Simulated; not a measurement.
## Formation energy of NaAc

Computed with an electronic-structure code (plane waves, PAW, 600 eV cutoff): PBEsol, scalar-relativistic, no spin polarisation, Γ-centred 10×10×6 mesh, 0.05 eV Gaussian smearing. The datasets are the program's generated set soft_2.

The chain of runs began from a structure of the Materials Project database, expanded in volume; all values here are this work's own. Such entries can be computed or ordered models and not known phases.

It takes space group P-6m2 (No. 187, hexagonal). The conventional cell has a = 3.780 Å, b = 3.780 Å, c = 6.515 Å, α = 90.00°, β = 90.00°, γ = 120.00°. Around Ac (site symmetry -6m2) lie 6 Ac at 3.78 Å and 6 Na at 3.92 Å. Na (site symmetry -6m2) is surrounded by 6 Na at 3.78 Å and 6 Ac at 3.92 Å. (Neighbours are counted to 15 % beyond the shortest distance.)

The elements were computed in their standard states with the same datasets, cutoff and functional (metals past bismuth relaxed, though not below 94.5 % of their measured volumes, the rest of the way estimated from pressure and bulk modulus). Absolute energies hang on the potentials; compare differences alone.

Energy of the relaxed cell (2 atoms, smearing extrapolated to zero): -17333.897 eV. Elements, in eV/atom: Ac -15858.377, Na -1475.869.

Problem. What is the formation energy?

Solution. [-17333.897 − (1 × -15858.377 + 1 × -1475.869)] / 2 = 0.17 eV/atom, or 17 kJ per mole of atoms.

The value is for 0 K, without zero-point energy. A positive value means that this structure is unstable even against the elements at this level.

No spin–orbit coupling, a notable omission for heavy elements.

Time and hardware: the PBEsol single point behind this (2 atoms in its input) needed 27 s on 4 threads (processor not recorded). The program was a development build.
